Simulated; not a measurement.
The start is a generated cell, NiSb built in the AFLOW prototype AB_hP8_186_ab_ab (B5, as in SiC). The structure is fully relaxed (lattice and positions, P = 0) with PBE (plane waves to 420 eV, PAW, scalar-relativistic). The first steps use a coarse 10×10×3 k-mesh.

The start:
```
NiSb
1.0
    3.63298     0.00000     0.00000
   -1.81649     3.14625     0.00000
    0.00000     0.00000    11.89345
Ni Sb
4 4
Cartesian
  0.00000   0.00000   0.00000
  0.00000   0.00000   5.94673
  1.81649   1.04875   8.92223
  0.00000   2.09750   2.97550
  0.00000   0.00000   9.65939
  0.00000   0.00000   3.71266
  1.81649   1.04875   6.69946
  0.00000   2.09750   0.75274
```
Spin-polarised start, with parallel moments on Ni.

```yaml
initial_pressure: "+48.9 GPa (positive: the cell is compressed)"
largest_initial_force: 0.15 eV/Å, on Ni3, Ni4, Sb7, Sb8 (atoms numbered as listed)
outcome: The space group stays P6₃mc (No. 186) (the run could not lower it), with 8 atoms in the primitive cell
energy_released: 0.96 eV/atom
volume_change: +15.6 %, from 16.99 to 19.64 Å³/atom
band_gap_at_the_end: zero (metallic)
optimiser_moves: 25
```

It ends as:

```cif
data_Ni4Sb4
_chemical_formula_sum 'Ni4 Sb4'
_space_group_name_H-M_alt 'P63mc'
_space_group_IT_number 186
_space_group_name_Hall 'P 6c -2c'
_cell_length_a 4.19557
_cell_length_b 4.19557
_cell_length_c 10.30892
_cell_angle_alpha 90.000
_cell_angle_beta 90.000
_cell_angle_gamma 120.000
loop_
_atom_site_label
_atom_site_type_symbol
_atom_site_symmetry_multiplicity
_atom_site_Wyckoff_symbol
_atom_site_fract_x
_atom_site_fract_y
_atom_site_fract_z
_atom_site_occupancy
Ni1 Ni 2 a 0.00000 0.00000 0.00338 1
Ni2 Ni 2 b 0.66667 0.33333 0.36966 1
Sb1 Sb 2 a 0.00000 0.00000 0.25339 1
Sb2 Sb 2 b 0.33333 0.66667 0.49919 1
```

Final values are on a 13×13×5 k-mesh of the relaxed cell. No spin polarisation in the result: the starting moments vanished. A magnetic state may lie lower.

The run could not lose the symmetry of its start, so the end can be a saddle point.

The relaxed structure here is a generated cell of NiSb: the first start was made by placing the elements on the sites of a structure type, and the end was not matched to a known phase here, so it may be hypothetical.
